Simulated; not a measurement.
# LiYSe2

```
CELL_PARAMETERS angstrom
2.02966 1.17182 6.45391
-2.02966 1.17182 6.45391
0.00000 -2.34365 6.45391
ATOMIC_POSITIONS crystal
Li 0.50000 0.50000 0.50000
Y 0.00000 0.00000 0.00000
Se 0.75108 0.75108 0.75108
Se 0.24892 0.24892 0.24892
```

Atoms are numbered in the order listed.

The cell is the one relaxed in the Materials Project (mp-15794), not relaxed further here; entries there can be hypothetical.

Levels of theory: DFT, r2SCAN, all-electron LAPW, scalar-relativistic; DFT, r2SCAN, PAW with the program's default frozen-core files, scalar-relativistic; DFT, r2SCAN, all-electron PAW with datasets made for the crystal, scalar-relativistic.

For LAPW: a Γ-centred 9×9×9 k mesh, Fermi–Dirac smearing of 0.03 eV, basis error target 1 meV/atom, no spin polarisation. PAW takes a cutoff of 500 eV at this cell (files made with PBE, cores remade for this functional). The crystal-made all-electron datasets (AE datasets) take a cutoff of 220 eV at this cell. The runs share mesh, smearing and spin set-up. Values come from LAPW unless marked.

No spin–orbit coupling: at heavy atoms the gradients can be off by tens of per cent for that reason.

```yaml
Pressure_at_this_cell: 0.22 GPa
Band_gap: 1.94 eV, indirect from Γ to F (0.5, 0, 0.5)
Stress_xx_yy_zz_compression_positive: 0.15, 0.15, 0.36 GPa
Largest_force: 0.026 eV/Å on Se3
Smallest_direct_gap_on_the_path: 3.12 eV
Löwdin_charges_with_0.11_e_of_the_cell_spilling_out_of_the_atomic_basis_so_their_sizes_and_signs_hang_on_that_basis: Li1 0.67, Y2 0.76, Se3 -0.66 e
Bader_charges_from_the_PAW_run: Li1 +0.91, Y2 +1.96, Se3 -1.44 e
Field_gradients_Vzz_crystal-made_datasets: Li1 0.01 (η = 0.00), Y2 0.44 (η = 0.00), Se3 -0.47 (η = 0.00) in 10²¹ V/m²
Volume_per_atom: 23.02 Å³
```

Timing: 3 timed runs behind this (inputs of 4 atoms) took 44 s to 1.7 min of wall time each, on one thread of Arm Neoverse V1. Launch command: `dft run input.yaml --threads 1 --pin off --max-ram 4096MiB --backend cpu --events-out ev --progress --plain --runs-dir out`. The hosts were shared, and the program was a development build.
